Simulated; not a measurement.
CdTe:
```yaml
crystal:
  lattice:
    - [3.73191, 2.19632, 0.00000]
    - [-3.73191, 2.19632, 0.00000]
    - [-2.69555, 0.00000, 7.02285]
  atoms:
    - { symbol: Cd, position: [0.50000, 0.00000, 0.00000] }
    - { symbol: Cd, position: [0.00000, 0.50000, 0.50000] }
    - { symbol: Te, position: [0.30924, 0.30924, 0.25000] }
    - { symbol: Te, position: [0.69076, 0.69076, 0.75000] }
```

This is the HSE06-relaxed structure. Tensor components refer to the Cartesian frame of this cell.

Task: All from the unnamed program at the HSE06 level (PAW), unless another level is named. Predict the smallest direct gap on the standard path.

Result: 0.55 eV.

Task: Next, the band gap?

Result: 0.15 eV (indirect).

Task: What about the valence-band maximum?

Result: just off the Γ–C line, about 54 % of the way from Γ (k = 0.188, 0.190, 0.003).

Space group C2/c. The cell is a constructed one: a structure type filled with these elements; neither database checked (COD, Materials Project) lists it. It is not the phase usual at ambient conditions (space group No. 216). The HSE06 relaxation kept the symmetry of its start; whether a distortion lowers the energy is not shown. The hybrid was solved on a coarse mesh, the path and, where they were found, the r²SCAN edge points; its band edges are the extreme levels among these. Scalar-relativistic: spin–orbit coupling is off unless named, which matters more the heavier the elements.

Potentials: the later of the program's two PAW sets.
